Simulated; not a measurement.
The relaxed structure here is a generated cell of Si2W: the first start was made by placing the elements on the sites of a structure type, and the end was not matched to a known phase here, so it may be hypothetical. Known forms of Si2W include space group No. 139.

One stationary structure of Si2W. Space group Cmcm (No. 63). The numbers are results of r2SCAN (plane waves to 500 eV, PAW, scalar-relativistic), not measurements.

Space group Cmcm (No. 63); a = 3.275 Å, b = 8.494 Å, c = 5.981 Å, α = β = γ = 90.00°

| atom | site | symmetry | x | y | z |
|---|---|---|---|---|---|
| W | 4c | m2m | 0.0000 | 0.0706 | 0.2500 |
| Si | 8f | m.. | 0.0000 | 0.3533 | 0.0594 |
(The calculation used a cell of 6 atoms; values per cell refer to that cell.)

| Item | Result |
|---|---|
| Volume per atom | 13.86 Å³ |
| Band gap | no gap (metallic) |
| Density of states at the Fermi level | about 0.12 states/eV/atom (0.05 eV Fermi–Dirac broadening, 15×15×8 k-mesh) |
| Shortest distances | Si–Si 2.28 Å; Si–W 2.55 Å; W–W 3.22 Å |
| k-mesh | 15×15×8 |

Band energies at high-symmetry points (eV from the Fermi level; labels of this space group; no spin-orbit coupling), from −5 eV up to 2.4 eV:

| point | energies |
|---|---|
| Γ | -4.25 -3.99 -2.87 -2.85 -2.70 -2.29 -1.42 -1.13 1.28 2.23 |
| Y | -3.70 -3.45 -2.69 -1.57 -1.34 -1.25 -0.52 -0.49 -0.17 0.01 2.02 |
| C0 | -4.55 -3.59 -3.55 -2.91 -2.39 -2.37 -0.07 1.59 1.97 2.00 |
| Σ0 | -4.55 -3.59 -3.55 -2.91 -2.39 -2.37 -0.07 1.59 1.97 2.00 |
| Z | -3.74 -3.74 -3.13 -3.13 -3.00 -3.00 -0.71 -0.71 2.20 2.20 |
| A0 | -2.96 -2.96 -2.65 -2.65 -0.97 -0.97 1.19 1.19 2.11 2.11 |
| E0 | -2.96 -2.96 -2.65 -2.65 -0.97 -0.97 1.19 1.19 2.11 2.11 |
| T | -4.34 -4.34 -4.04 -4.04 -2.78 -2.78 -2.43 -2.43 -0.46 -0.46 0.90 0.90 2.37 2.37 |

No spin polarisation in the result.

The run could not lose the symmetry of its start: the end is stationary, and may be a saddle point rather than a minimum.

It was reached from a disturbed copy of a P6/mmm (No. 191) cell, against which it lies -0.58 eV/atom.
